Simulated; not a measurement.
Q: TeMo (rock salt, Fm-3m) is relaxed with PBEsol in a plane-wave PAW code. What lattice parameters of the conventional cell result?

A: a = 5.489 Å.

Q: Is it a metal or does it have a gap at this level?

A: No gap at this level.

The start of the workflow was typed in or built on a structure type; neither database checked (COD, Materials Project) lists it. Its standing as an ambient phase is unchecked. The PBEsol relaxation kept the symmetry of its start. At this level the phase is mechanically unstable. No spin polarisation was allowed. Its formation energy is positive at this level, so the cell may be metastable or incomplete. Spin–orbit coupling is left out wherever it is not named.

Potentials: the earlier of the program's two PAW sets. The files were generated under PBE; for other functionals the program regenerates the frozen cores, and for LDA and PBEsol the local potential too.
